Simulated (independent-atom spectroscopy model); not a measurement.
Simulated ion backscattering from a thin film (Rutherford cross sections with L'Ecuyer screening, mean atomic weights, no energy loss or resonances); ideal resolution, and atoms about as light as the ion give no peak. Conditions: 2.3 MeV ⁴He ions, scattering angle 120°.

Q: Which composition gives this spectrum?

| energy (keV) | relative intensity |
| --- | --- |
| 711 | 0.53 |
| 2042 | 72.4 |
| 2184 | 100.0 |

In this model the signal per atom, relative to the largest, is 0.00265 for the peak at 711, 0.241 for the peak at 2042, 1.00 for the peak at 2184.

A. ThB₂Ru₃
B. ThB₄Ru₄
C. ThB₂Ru₂
D. Th₂B₂Ru

A: A. Assignments: 711 B, 2042 Ru, 2184 Th. Intensity over signal per atom gives B 0.53/0.00265 ≈ 200, Ru 72.4/0.241 ≈ 300, Th 100.0/1.00 ≈ 100, in the ratio 2 : 3 : 1.
